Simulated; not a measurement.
MgSe:
```
MgSe
1.0
    4.22023     0.00000     0.00000
   -2.11012     3.65483     0.00000
    0.00000     0.00000     6.78239
Mg Se
2 2
Cartesian
  2.11012   1.21828   3.37479
  0.00000   2.43655   6.76598
  2.11012   1.21828   5.95099
  0.00000   2.43655   2.55980
```

Relaxed with PBEsol. Independent-particle spectrum: no excitons, no local fields, no scissors shift; 0.1 eV broadening; ε₁ of the summed bands alone.

Q: Tabulate the dielectric function from PBEsol (plane waves, PAW).

A: 

```tsv
E (eV)	ε₁ xx	ε₂ xx	ε₁ zz	ε₂ zz
0.0	5.16	0.00	5.27	0.00
0.3	5.17	0.00	5.28	0.00
0.6	5.20	0.00	5.32	0.00
0.9	5.27	0.00	5.38	0.00
1.2	5.36	0.00	5.49	0.00
1.5	5.49	0.00	5.62	0.00
1.8	5.66	0.00	5.82	0.00
2.1	5.90	0.00	6.09	0.00
2.4	6.27	0.00	6.56	0.01
2.7	6.91	0.38	7.06	0.59
3.0	7.01	0.80	7.17	0.92
3.3	7.24	1.02	7.43	1.12
3.6	7.65	1.20	7.91	1.31
3.9	8.37	1.42	8.75	1.54
4.2	9.92	1.79	10.66	1.90
4.5	11.64	6.26	13.39	8.19
4.8	9.45	7.41	7.55	10.22
5.1	7.73	9.90	5.49	11.12
5.4	5.23	13.07	2.06	9.84
5.7	0.28	10.29	0.41	7.52
6.0	0.68	6.23	3.15	5.55
6.3	2.17	6.86	2.79	7.87
6.6	1.22	7.27	1.28	8.24
6.9	0.11	7.28	0.45	6.94
7.2	1.16	7.47	1.09	8.72
7.5	-0.78	7.84	-2.25	8.26
7.8	-3.46	7.34	-3.79	6.21
8.1	-3.35	4.40	-3.94	4.24
8.4	-2.49	3.92	-2.53	2.92
8.7	-2.23	3.70	-1.81	3.15
9.0	-2.64	3.18	-2.25	3.27
9.3	-2.60	2.40	-2.39	2.68
9.6	-2.29	2.01	-2.33	2.01
9.9	-2.04	1.59	-2.04	1.57
10.2	-1.71	1.30	-1.70	1.28
10.5	-1.45	1.27	-1.48	1.17
10.8	-1.42	1.10	-1.29	1.04
11.1	-1.22	0.83	-1.18	0.84
11.4	-1.01	0.76	-0.94	0.71
11.7	-0.87	0.68	-0.77	0.68
12.0	-0.74	0.60	-0.65	0.69
```

Q: From ε at 4.5 eV (xx: 11.64 + 6.26i), find n, k, the normal reflectivity and the absorption coefficient.

A: n = 3.53, k = 0.888, R = 34 %, α = 2kE/ħc = 410000 cm⁻¹.

With all bands, ε∞ without local fields is 5.20 (xx = yy), 5.31 (zz). DFPT, with local fields, gives 4.71 (xx = yy), 4.84 (zz).

Space group P6_3mc (wurtzite). The workflow started from a Materials Project entry (that database holds measured and hypothetical structures alike); the Crystallography Open Database copy checked does not list it. COD files the formula under space group No. 225. Whether it is the stable phase at ambient conditions was not checked. The cell was relaxed with PBEsol under the symmetry of its start; whether a distortion lowers the energy is not shown. Spin–orbit coupling is left out wherever it is not named.

Potentials: the earlier of the program's two PAW sets. The files were generated under PBE; for other functionals the program regenerates the frozen cores, and for LDA and PBEsol the local potential too.
